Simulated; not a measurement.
# AcC (zincblende structure)

Method: PBEsol, scalar-relativistic; no spin polarisation; PAW, 600 eV, 10×10×10 k-mesh, Gaussian smearing of 0.05 eV; PAW files: the program's generated set soft_2.

Space group F-43m (No. 216). a = 5.947 Å, b = 5.947 Å, c = 5.947 Å, α = 90.00°, β = 90.00°, γ = 90.00°
| atom | site | symmetry | x | y | z |
| --- | --- | --- | --- | --- | --- |
| Ac | 4a | -43m | 0.0000 | 0.0000 | 0.0000 |
| C | 4d | -43m | 0.2500 | 0.2500 | 0.7500 |

The cell came from substitution into a structure type; whether the compound takes it is for experiment to say.

The cell above was scaled in volume, its shape and atoms being fixed by the lattice's symmetry. Energies are counted from the cell above.

Cell and atoms are those of this level's equilibrium.

```
V (Å³/atom)  ΔE (meV/atom)  P (GPa)
      25.24            8.6      2.7
      25.77            2.0      1.3
      26.29            0.0      0.0
      26.82            2.2     -1.3
      27.35              ?        ?
```

(1) Fill in the withheld row.

(2) What do the points give for the equilibrium volume, the bulk modulus and its pressure derivative (third-order Birch–Murnaghan)?

Answers:

(1) ΔE (meV/atom): 8.1, P (GPa): -2.4.

(2) V0 = 26.28 Å³/atom, B0 = 64 GPa, B0′ = 3.6.

B0·V0 = 63.6 GPa × 26.28 Å³ = 10.43 eV/atom sets the scale: near the minimum ΔE ≈ ½ B0 V0 x², with x = V/V0 − 1, and a pressure of 0.6 GPa squeezes the volume by about 1 %. At the ends of the curve: x = −3.9 % predicts 8.1 meV/atom and the run gives 8.6; x = +4.1 % predicts 8.7 meV/atom and the run gives 8.1. The lopsidedness is anharmonic: atoms resist being pushed together more than being pulled apart.

These numbers lack spin–orbit coupling. The cell is a metal with an odd number of electrons, and spin polarisation wasn't tried.

Cost: 5 of the runs behind this (PBEsol single point; inputs of 2 atoms) took 2.5 to 13 s of wall time each (median 2.7 s), on 4 threads of Arm Neoverse V2. Launch command: `dft run input.yaml --threads 4 --pin off --max-ram 4096MiB --backend cpu --events-out ev --progress --plain --runs-dir out`. The hosts were shared, so the times are rough. The program was a development build.
